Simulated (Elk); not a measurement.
An Elk run on CoIr with settings drawn from a wide range, so not all are converged; totals and levels move with the basis, and no second program has checked them. Method: DFT, AM05, all-electron APW+lo, Dirac cores, scalar-relativistic bands (Elk 11.2.3 with local patches). Elk's input is in atomic units.

Command: `OMP_NUM_THREADS=1 elk` The run took 0.03 s on 1 thread of Arm Neoverse N1 (shared host), peak memory 0.04 GiB.

```
tasks
  0
  110
  115
  15

xctype
  30

rgkmax
  7

gmaxvr
  16

lmaxapw
  9

lmaxo
  8

lmaxi
  3

nrmtscf
  2.5

nempty
  12

epspot
  1e-07

epsengy
  0.0001

maxscl
  60

swidth
  0.001

stype
  0

lradstp
  4

mixtype
  3

hmaxvr
  6

nxlo
  2

reducebf
  0.5

spinpol
  .true.

tforce
  .false.

lorbcnd
  .true.

sppath
  './'

avec
  5.12084883628 0.00000000000 0.00000000000
  -2.56042441814 4.43478518118 0.00000000000
  0.00000000000 0.00000000000 7.85466124557

atoms
  2
  'Co.in'
  1
  0.000000000000 0.000000000000 0.000000000000   0.000 0.000 -0.500
  'Ir.in'
  1
  0.666666666667 0.333333333333 0.500000000000   0.000 0.000 0.000

ngridk
  14 14 8
```

Muffin-tin radii in the species files: Co 1.69, Ir 1.98 bohr.

The cell is the one relaxed in the Materials Project (mp-1226007), not relaxed further here; entries there can be hypothetical. The listed cell was then made from it by scaling, straining or moving an atom.

Problem. What does the run give?

Solution. It refused before any iteration.
```
Error(init0): requested spin-polarised run with spin-unpolarised
 exchange-correlation functional
```
